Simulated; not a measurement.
La3Tl:
```
La3Tl
1.0
    5.08347     0.00000     0.00000
    0.00000     5.08347     0.00000
    0.00000     0.00000     5.08347
La Tl
3 1
Direct
  0.00000   0.50000   0.50000
  0.50000   0.00000   0.50000
  0.50000   0.50000   0.00000
  0.00000   0.00000   0.00000
```

Relaxed with PBE. Special points in fractions of this cell's reciprocal vectors: Γ (0.000, 0.000, 0.000); X (0.000, 0.500, 0.000); M (0.500, 0.500, 0.000); R (0.500, 0.500, 0.500).

**Question.** List the band energies nearest the Fermi level at these points for the unnamed program at the PBE level (PAW).

**Answer.** In eV from the Fermi level; about four levels below and three above (degenerate sets whole), none deeper than 8.9 eV; points with the same levels are listed once.

```
k                          below                above
-  -----------------------------  -------------------
Γ  -0.81 -0.81 -0.81 -0.77 -0.77       0.80 0.80 0.80
X        -1.24 -0.73 -0.73 -0.59       0.66 1.06 1.08
M        -1.38 -1.38 -0.06 -0.06  0.21 0.59 1.00 1.00
R        -6.41 -1.07 -1.07 -1.07       0.27 0.27 0.27
```

Space group Pm-3m (Cu3Au type). The workflow started from a Materials Project entry (that database holds measured and hypothetical structures alike); the Crystallography Open Database files this formula in space group No. 221, but the cells were not matched. Whether it is the stable phase at ambient conditions was not checked. Symmetry was held in the PBE relaxation; its stability against distortions is not shown here. The workflow began spin-polarised and lost its moments. Spin–orbit coupling is left out wherever it is not named.

Potentials: the later of the program's two PAW sets.
